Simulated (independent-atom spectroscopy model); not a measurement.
Zr₂V₃Ru: ion backscattering

Material: Zr₂V₃Ru, density 7.321 g/cm³ (from a DFT-relaxed cell). Calculated for a thin film: kinematic factor at the mean atomic weight, Rutherford cross section in the laboratory frame with L'Ecuyer screening, area = atoms × cross section. Energy loss, isotope splitting and nuclear resonances are left out, resolution is ideal, and atoms about as light as the ion give no peak.

Conditions: 1 MeV ⁴He ions, scattering angle 165°.

```csv
energy (keV),assignment,relative intensity,kinematic factor,cross section (b/sr)
734,V,49.5,0.7338,2.78
841,Zr,100.0,0.8414,8.43
856,Ru,60.4,0.8557,10.2
```
